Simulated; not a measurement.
Mg₂Si (antifluorite type, space group Fm-3m)

Space group Fm-3m (No. 225); a = b = c = 6.3397 Å, α = β = γ = 90.00°

| atom | site | symmetry | x | y | z |
|---|---|---|---|---|---|
| Si | 4a | m-3m | 0.0000 | 0.0000 | 0.0000 |
| Mg | 8c | -43m | 0.2500 | 0.2500 | 0.2500 |
(The calculation used a cell of 3 atoms; values per cell refer to that cell.)

The volume is varied about the relaxed value V₀ at fixed cell shape. Symmetry pins the atoms to their sites.

Method: r2SCAN (plane waves to 500 eV, PAW, scalar-relativistic). k mesh 9×9×9 (Γ-centred), Fermi-Dirac smearing 0.05 eV. E stands for the smeared free energy. Stress and pressure are positive under compression. Mg2Si was relaxed with its symmetry unable to fall. The PAW data are the program's earlier set. The zero of ΔE is the relaxed starting cell.

The scan covers V/V₀ from 0.900 to 1.100 in 11 points.

Q: What is the fitted pressure derivative B₀′?

A: 4.0.

Q: What bulk modulus B₀ follows from a third-order Birch-Murnaghan fit?

A: 58.1 GPa.

(Under strain, the slope of the energy per volume gives the stress and its curvature an elastic modulus.)
